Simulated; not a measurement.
The relaxed structure here is a generated cell of Hf: the first start was made by placing the elements on the sites of a structure type, and the end was not matched to a known phase here, so it may be hypothetical. Known forms of Hf include space group No. 194.

The end point of a relaxation of Hf. Method: PBE (plane waves to 420 eV, PAW, scalar-relativistic).

```cif
data_Hf8
_chemical_formula_sum 'Hf8'
_space_group_name_H-M_alt 'P 1'
_space_group_IT_number 1
_cell_length_a 6.55905
_cell_length_b 6.55905
_cell_length_c 6.55905
_cell_angle_alpha 109.471
_cell_angle_beta 109.471
_cell_angle_gamma 109.471
loop_
_space_group_symop_operation_xyz
  'x, y, z'
loop_
_atom_site_label
_atom_site_type_symbol
_atom_site_fract_x
_atom_site_fract_y
_atom_site_fract_z
_atom_site_occupancy
Hf1 Hf 0.25000 0.25000 0.25000 1
Hf2 Hf 0.50000 0.00000 0.25000 1
Hf3 Hf 0.00000 0.25000 0.50000 1
Hf4 Hf 0.25000 0.50000 0.00000 1
Hf5 Hf 0.75000 0.75000 0.75000 1
Hf6 Hf 0.50000 0.00000 0.75000 1
Hf7 Hf 0.00000 0.75000 0.50000 1
Hf8 Hf 0.75000 0.50000 0.00000 1
```

Problem. Find the space group and the Wyckoff positions (tolerance 0.01 Å).

Solution. Space group Ia-3d (No. 230); a = b = c = 7.5737 Å, α = β = γ = 90.00°

| atom | site | symmetry | x | y | z |
|---|---|---|---|---|---|
| Hf | 16b | .32 | 0.1250 | 0.1250 | 0.1250 |

Problem. Give the shortest distances between elements (the closest pairs, up to four, under 3.6 Å).

Solution. Hf–Hf 2.68 Å.

The volume per atom is 27.15 Å³. The band gap comes out as zero (metallic). The density of states at the Fermi level is about 2.2 states/eV/atom (0.05 eV Fermi–Dirac broadening, 9×9×9 k-mesh).

No spin polarisation in the result.

The run could not lose the symmetry of its start: the end is stationary, and may be a saddle point rather than a minimum.
